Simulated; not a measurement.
SiO$_{2}$ (CdI2 type, P-3m1), the unnamed program at the PBE level (PAW), all energies at zero smearing, with the estimated change up to a 700 eV cutoff added, with one set of potentials and settings (totals compare only within such a set). Cell of 3 atoms (1 Si, 2 O): -1773.164 eV.

```
element                            reference phase  E (eV/atom)
-------  -----------------------------------------  -----------
Si                      Fd-3m, 2 atoms in the cell    -635.8096
O        C2/m, 4 atoms in the cell, spin-polarised    -565.0000
```

Formation energy per atom, worked out: (-1773.164 − 1×(-635.8096) − 2×(-565.0000))/3 = -2.452 eV/atom (-237 kJ per mol of atoms), at 0 K, without zero-point energy or fitted corrections.

A made-up cell: these elements were put on the sites of a structure type; neither database checked (COD, Materials Project) lists it. It is not the phase usual at ambient conditions (space group No. 92, 152, 154). The cell was relaxed with PBE under the symmetry of its start; whether a distortion lowers the energy is not shown. A crystal of weakly bound layers computed without a dispersion correction: the cell and the soft elastic constants depend strongly on that. The references are the lowest solids computed at this level, not always the standard phases (solids in place of the gases).

Potentials: the later of the program's two PAW sets.
